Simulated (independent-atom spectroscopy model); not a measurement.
Data sheet for Ba₂SiO₄ from an independent-atom model

Density 5.378 g/cm³ (from a DFT-relaxed cell); formula mass 367 g/mol; mass fractions Ba 74.9 %, Si 7.7 %, O 17.4 %.

**Ion backscattering.** Calculated for a thin film: kinematic factor at the mean atomic weight, Rutherford cross section in the laboratory frame with L'Ecuyer screening, area = atoms × cross section. Energy loss, isotope splitting and nuclear resonances are left out, resolution is ideal, and atoms about as light as the ion give no peak.

Conditions: 0.3 MeV ¹H ions, scattering angle 165°.

```csv
energy (keV),assignment,relative intensity,kinematic factor,cross section (b/sr)
234.1,O,4.2,0.7805,0.944
260.5,Si,3.2,0.8684,2.90
291.5,Ba,100.0,0.9716,45.1
```

**Neutron scattering length density.** Computed from tabulated neutron scattering lengths and cross sections; absorption goes as the wavelength, and magnetic scattering is left out.

Wavelength 2.36 Å.

* Scattering length density: 3.31 × 10⁻⁶ Å⁻²
* Critical q: 0.0129 Å⁻¹
* Absorption coefficient: 0.0275 cm⁻¹
* Incoherent coefficient: 0.00268 cm⁻¹
* N × coherent cross section (no crystal structure): 0.226 cm⁻¹
* 1/e length, absorption and incoherent: 331 mm
* X-ray scattering length density at Cu Kα (rₑNΣf₁, Henke): 38.9 × 10⁻⁶ Å⁻²
